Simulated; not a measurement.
SiO$_{2}$ (space group I4/mmm)

```
CELL_PARAMETERS angstrom
     -4.48577     4.48577     2.62537
      4.48577    -4.48577     2.62537
      4.48577     4.48577    -2.62537
ATOMIC_POSITIONS crystal
  Si 0.17691 0.17691 0.35383
  Si 0.82309 0.82309 0.64617
  Si 0.17691 0.82309 0.00000
  Si 0.82309 0.17691 0.00000
  O  0.50000 0.50000 0.50000
  O  0.50000 0.00000 0.00000
  O  0.00000 0.00000 0.50000
  O  0.00000 0.50000 0.00000
  O  0.00000 0.20942 0.20942
  O  0.00000 0.79058 0.79058
  O  0.20942 0.00000 0.20942
  O  0.79058 0.00000 0.79058
```

The slice is a (100) plane (indices of the conventional cell) through the point (0.000, 0.000, 0.500) (fractional), spanned by u = [110] and v = [101] in vectors of this cell: u (5.25 Å) and v (8.97 Å, at 90° to u). It covers one period; positions are fractions (u, v).

All values below come from PBEsol (plane waves to 420 eV, PAW, scalar-relativistic). k mesh 6×6×6. Inside the PAW spheres the values are not all-electron values, and peaks at nuclei hang on which shells count as valence. SiO2 was relaxed with its symmetry unable to fall. This structure of SiO2 comes from the Materials Project and wasn't matched to a measured cell, so whether it has been observed is unchecked; the measured ambient cells at hand have space group No. 92 or 136 or 152 or 180.

Three fields on this plane, each scaled to ten steps between its own extremes (0 low, 9 high; the total valence density on a logarithmic scale, the potential cut 8 eV below its top; x marks points blanked near nuclei; v = 0 in the bottom row):

Map A
```
|xxx00001xxxx41002xx|
|xx20xx01xxxx300015x|
|42100x0013421000023|
|0000000000000000000|
|0000110000000000000|
|0013xx4200000000000|
|013xxxx620000000000|
|015xxxx920000000000|
|013xxxx620000000000|
|0013xx4200000000000|
|0000110000000000000|
|0000000000000000000|
|42100x0013421000023|
|xx20xx01xxxx300015x|
|xxx00001xxxx41002xx|
|xxx1000xxxxxx0001xx|
|xxx20014xxxx10000xx|
|xx510003xxxx10xx02x|
|43200001243100x0012|
|0000000000000000000|
|0000000000000011000|
|00000000000024xx310|
|0000000000026xxxx31|
|0000000000029xxxx51|
|0000000000026xxxx31|
|00000000000024xx310|
|0000000000000011000|
|0000000000000000000|
|43200001243100x0012|
|xx510003xxxx10xx02x|
|xxx20014xxxx10000xx|
|xxx1000xxxxxx0001xx|
```

Map B
```
|xxx00000xxxx02112xx|
|xx00xx00xxxx566663x|
|52000x0004678888886|
|7500000036899999998|
|8640000257999999999|
|9863xx0478999999999|
|997xxxx389999999999|
|996xxxx089999999999|
|997xxxx289999999999|
|9863xx0478999999999|
|8640000257999999999|
|7500000036899999998|
|52000x0004678888877|
|xx00xx00xxxx566663x|
|xxx00000xxxx02112xx|
|xxx0000xxxxxx0000xx|
|xxx21120xxxx00000xx|
|xx366665xxxx00xx00x|
|57788888764000x0002|
|7899999998630000005|
|8999999999752000046|
|99999999998740xx368|
|9999999999982xxxx79|
|9999999999980xxxx69|
|9999999999983xxxx79|
|99999999998740xx368|
|8999999999752000046|
|7899999998630000005|
|56888888764000x0002|
|xx366665xxxx00xx00x|
|xxx21120xxxx00000xx|
|xxx0000xxxxxx0000xx|
```

Map C
```
|xxx03511xxxx10320xx|
|xx02xx41xxxx013200x|
|00269x8410001233100|
|2357887642123444321|
|3443222343344555443|
|4210xx0023445555554|
|310xxxx102455555554|
|310xxxx202455555554|
|310xxxx102455555554|
|4210xx0023445555554|
|3443222343344555443|
|2357887642123444321|
|00269x8410001233100|
|xx02xx41xxxx013200x|
|xxx03511xxxx10320xx|
|xxx0230xxxxxx0320xx|
|xxx02301xxxx11530xx|
|xx002310xxxx14xx20x|
|00013321000148x9620|
|2123444321246788753|
|3344555443343222344|
|44555555443200xx012|
|3455555554201xxxx01|
|3455555554202xxxx01|
|3455555554201xxxx01|
|44555555443200xx012|
|3344555443343222344|
|2123444321246788753|
|00013321000148x9620|
|xx002310xxxx14xx20x|
|xxx02301xxxx11530xx|
|xxx0230xxxxxx0320xx|
```

Task: Assign the maps to these fields: density of the lowest conduction band (whole band as if filled, smooth part); density of the highest valence band (whole band, smooth part); electrostatic potential energy of an electron, from the cell's mean.

Result: A is the density of the highest valence band (whole band, smooth part); B is the electrostatic potential energy of an electron, from the cell's mean; C is the density of the lowest conduction band (whole band as if filled, smooth part).
